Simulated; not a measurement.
Cr2OSSe:
```
CELL_PARAMETERS angstrom
      3.86606     0.00000     0.00000
      0.00000     3.86606     0.00000
      0.00000     0.00000    33.00000
ATOMIC_POSITIONS crystal
  O  0.00000 0.00000 0.50926
  Cr 0.00000 0.50000 0.50287
  Cr 0.50000 0.00000 0.50287
  Se 0.50000 0.50000 0.45145
  S  0.50000 0.50000 0.54855
```
The run is spin-polarised; directions of the spins, atom by atom: 0 ↑ ↓ 0 0.
The layer is periodic in x and y and isolated along z.

In-plane strain on the PBE-relaxed layer, atoms relaxed; plane-wave PAW PBE. Band edges on the k-mesh, from the upper vacuum level. Strained cells keep their symmetry and size, so buckling under compression is not allowed; words on stability below refer to the unstrained layer.

| strain x / y (%) | ΔE (meV/atom) | tension xx (N/m) | tension yy (N/m) | thickness (Å) | VBM (eV) | CBM (eV) |
|---|---|---|---|---|---|---|
| -2 / -2 | 10.9 | -3.04 | -3.04 | 3.24 | -5.72 | -5.33 |
| -1 / 0 | 1.3 | -1.39 | -0.05 | 3.21 | -5.77 | -5.42 |
| 0 / 0 | 0.0 | 0.00 | 0.00 | 3.20 | -5.80 | -5.43 |
| 1 / 0 | 1.3 | 1.32 | 0.05 | 3.19 | -5.77 | -5.47 |
| 2 / 2 | 10.2 | 2.63 | 2.63 | 3.17 | -5.83 | -5.51 |

Space group P4mm (V2Se2O-type). The layer was typed in or built on a layer type; whether it exists free-standing was not checked. The PBE relaxation kept the symmetry of its start, as lowered by the spin order; whether a distortion lowers the energy is not shown. Spin order of the final state: antiferromagnetic, chosen from 5 collinear starts compared on coarse meshes (ties went to the first, and starts can fall back to one state), not a proven ground state. No Hubbard U is applied. Scalar-relativistic: spin–orbit coupling is off unless named, which matters more the heavier the elements.

Potentials: the later of the program's two PAW sets.

Edges and masses are those of Kohn–Sham bands, whose gap is no quasiparticle gap.
